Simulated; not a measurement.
**NaAcTe₂ in the NaFeO2-type structure**

The computed numbers are results of PBE, scalar-relativistic (no spin polarisation) in a plane-wave PAW code at 600 eV, 6×6×6 k-mesh, Gaussian smearing of 0.05 eV; PAW files: the program's generated set soft_2.

```xyz
4
Lattice="2.3904 1.3801 7.5670 -2.3904 1.3801 7.5670 0.0000 -2.7602 7.5670" Properties=species:S:1:pos:R:3 pbc="T T T"
Na    0.0000    0.0000   11.3505
Ac    0.0000    0.0000    0.0000
Te    0.0000    0.0000    5.6857
Te    0.0000    0.0000   17.0154
```

The start was a prototype's sites filled with these elements, not a measured cell.

Cell and atoms are those of this level's equilibrium.

The cell has space group R-3m (read at 0.01 Å). In it the stress is -0.01, -0.01, -0.02, 0.00, 0.00, 0.00 GPa and the largest force component 0.000 eV/Å. Each change below starts from this cell, without further relaxation. Stress is in GPa, positive in compression, in the order xx, yy, zz, yz, xz, xy; energies are counted from the cell above.

One atom was moved along a Cartesian axis, and these forces appeared. Which atom, and about how far?
| atom | Fx (eV/Å) | Fy | Fz |
| --- | --- | --- | --- |
| Na1 | 0.028 | -0.003 | -0.004 |
| Ac2 | 0.126 | 0.013 | 0.018 |
| Te3 | -0.209 | -0.011 | -0.014 |
| Te4 | 0.054 | 0.001 | 0.000 |

Atom 3 (Te) is moved by 0.08 Å along x; the energy changes by 8.3 meV per cell.

What happens when atom 1 (Na) is moved by 0.12 Å along z?

The energy changes by 8.7 meV per cell, and the force on it along the shift is -0.145 eV/Å (−F/u = 1.21 eV/Å²). Stress: 0.02, 0.02, 0.00, 0.00, 0.00, 0.00.
```tsv
atom	Fx (eV/Å)	Fy	Fz
Na1	0.000	0.000	-0.145
Ac2	0.000	0.000	0.153
Te3	0.000	0.000	0.002
Te4	0.000	0.000	-0.010
```
In a harmonic crystal the energy would rise by −½F·u = ½ × 1.21 × 0.12² eV = 8.7 meV, which matches.

A single strain component, atoms carried along, gave the stress 0.64, 0.20, 0.24, 0.10, 0.00, 0.00. Which component, and about how large?

An engineering strain of -1 % in xx; the energy changes by 2.9 meV per cell.

What stress follows from an engineering strain of 3 % in xz, atoms carried along?

0.04, 0.01, 0.02, 0.03, -0.74, -0.27 GPa; the energy changes by 10.4 meV per cell. The gap on the mesh goes from 1.72 eV to 1.68 eV.
```
atom  Fx (eV/Å)      Fy      Fz
 Na1      0.000   0.000   0.000
 Ac2      0.000   0.000   0.000
 Te3      0.133  -0.007  -0.007
 Te4     -0.133   0.007   0.007
```
The change of the stress over the strain gives a clamped-atom stiffness of about 25 GPa for this component.
In a harmonic crystal the energy would rise by V(½Cε² − σ₀ε), with σ₀ the stress of the unstrained cell, = 10.4 meV, which matches.

All atoms and the cell are disturbed at random:
```
CELL_PARAMETERS angstrom
2.43321 1.38289 7.60065
-2.29832 1.40115 7.55470
0.08326 -2.73992 7.56963
ATOMIC_POSITIONS crystal
Na 0.51895 0.49000 0.49661
Ac 0.00317 0.02019 0.98036
Te 0.23470 0.25049 0.26726
Te 0.74318 0.73932 0.75577
```
Give the energy change, the stress and the forces.

83.8 meV per cell; stress 1.38, 0.99, 1.04, -0.12, -0.73, -0.25 GPa. The gap on the mesh goes from 1.72 eV to 1.77 eV.
```
atom  Fx (eV/Å)      Fy      Fz
 Na1     -0.061  -0.052  -0.017
 Ac2      0.208  -0.557  -0.359
 Te3      0.130   0.338  -0.134
 Te4     -0.278   0.271   0.510
```

All atoms and the cell are disturbed at random:
```xyz
4
Lattice="2.3945 1.3385 7.6260 -2.3991 1.3597 7.6235 0.0161 -2.7145 7.6277" Properties=species:S:1:pos:R:3 pbc="T T T"
Na   -0.0316   -0.0559   11.4869
Ac   -0.0090    0.0363   -0.0780
Te    0.0176   -0.0252    5.7192
Te    0.0403    0.0203   17.1876
```
Give the energy change, the stress and the forces.

56.5 meV per cell; stress -0.24, 1.04, -0.24, -0.50, 0.02, 0.19 GPa. The gap on the mesh goes from 1.72 eV to 1.60 eV.
```
atom  Fx (eV/Å)      Fy      Fz
 Na1      0.050   0.043  -0.161
 Ac2      0.089  -0.169   0.697
 Te3     -0.069   0.215  -0.190
 Te4     -0.069  -0.090  -0.345
```

Semilocal functionals underestimate band gaps, commonly by a third or more. Scalar-relativistic only: spin–orbit splittings of the heavy atoms' levels are missing.

Timing: 7 timed runs behind this (PBE single point; inputs of 4 atoms) took 12 to 85 s of wall time each (median 38 s), on 2 threads (processor not recorded). The program was a development build.
